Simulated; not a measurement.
AlPd (rock salt) was relaxed and computed twice (plane waves, PAW), once with PBE and once with PBEsol.

```tsv
	run 1	run 2
cell	a = b = c = 5.1299 Å, α = β = γ = 90.00°	a = 5.068 Å, b = 5.068 Å, c = 5.068 Å, α = 90.00°, β = 90.00°, γ = 90.00°
ΔH_f (eV/atom)	-0.42	-0.39
B₀ by P(V) fit (GPa)	109	122
```

**Question.** Which run used which functional?

**Answer.** Run 1 is PBE, run 2 is PBEsol.

Typed or built starts, not in the databases checked: AlPd, rock salt. Unstable at this level: AlPd, rock salt with PBEsol. All cells were relaxed under the symmetry of their starts (and spin orders); stability against distortions was not tested throughout. Rows with no word on spin ran without spin polarisation. Spin–orbit coupling is left out wherever it is not named.

Potentials: the earlier of the program's two PAW sets. The files were generated under PBE; for other functionals the program regenerates the frozen cores, and for LDA and PBEsol the local potential too.

The program is a plane-wave DFT code.

Formation energies count from the lowest solids of the elements computed at the same level, not from gases.
